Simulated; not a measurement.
### Question
Eu (bcc (W type), Im-3m) is relaxed with DFT-r²SCAN with PAW potentials. What lattice parameters of the conventional cell result?

### Answer
a = 4.446 Å.

Its a lies over 2 % below tabulated measurements. The moment of 7.86 μB per atom fits the half-filled 4f⁷ shell of divalent europium, the metal's usual valence state, so a change of valence does not explain the difference.

Symmetry was held in the r²SCAN relaxation. The final state is ferromagnetic, chosen from 3 collinear starts compared on coarse meshes (ties went to the first, and starts can fall back to one state), not a proven ground state. Textbook magnetic order: helical. Caveat: open 4f shells can settle in a state that is not the lowest. Other orbital occupations within this spin state were not tried. No Hubbard U is applied. Scalar-relativistic: spin–orbit coupling is off unless named, which matters more the heavier the elements.

Potentials: the later of the program's two PAW sets.
